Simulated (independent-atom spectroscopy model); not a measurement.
**LaScSb: electron backscattering and penetration**

Material: LaScSb, density 5.843 g/cm³ (from a DFT-relaxed cell). Monte Carlo simulation with 6000 electron tracks, free-atom Dirac elastic cross sections and the Joy-Luo stopping power; no straggling, secondaries or channelling.

Beam tilt 70° from the normal.

```csv
beam (keV),backscatter coefficient,mean exit energy / beam energy,depth holding 99 % of tracks (nm),median deposition depth (nm),radius holding 90 % of exits (nm)
2,0.61,0.77,44,8.7,27
15,0.64,0.84,920,230,500
20,0.65,0.85,1400,370,790
```

Run: 1.1 s of CPU time on 1 thread of Intel(R) Xeon(R) Processor @ 2.60GHz (shared host), peak memory 0.87 GiB.
